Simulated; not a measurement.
In LDA in a plane-wave PAW code, CdSe in the hexagonal phase (P6_3mc; Cd on 2a, Cd on 2b, Se on 2a, Se on 2b) relaxes to a = 4.248 Å, c = 13.878 Å. Cd on 2a has 4 nearest neighbours from 2.60 Å (tetrahedral); Cd on 2b has 4 nearest neighbours from 2.60 Å (tetrahedral); Se on 2a has 4 nearest neighbours from 2.60 Å (tetrahedral); Se on 2b has 4 nearest neighbours from 2.60 Å (tetrahedral). Against the elements it lies at -0.54 eV/atom, with no fitted shifts.

It is gapped at this level: 0.43 eV (direct). The valence maximum lies at Γ and the conduction minimum at Γ. The electron mass is 0.043 mₑ (isotropic).

An equation-of-state fit gives a bulk modulus of 578 kbar. The relaxed-ion elastic constants in GPa are C11 = 81.0, C12 = 49.8, C13 = 42.0, C33 = 90.5, C44 = 13.9. The elastic constants imply a Debye temperature near 186 K. The phonon dispersion is stable (no imaginary branch). Without the LO–TO term the highest mode at Γ lies at 201 cm^-1.

A made-up cell: these elements were put on the sites of a structure type. Its sites differ from those of the usual phase in this space group: another stacking or structure type. Symmetry was held in the LDA relaxation. The references are the lowest solids computed at this level, not always the standard phases. Spin–orbit coupling is left out wherever it is not named.

Potentials: the later of the program's two PAW sets.
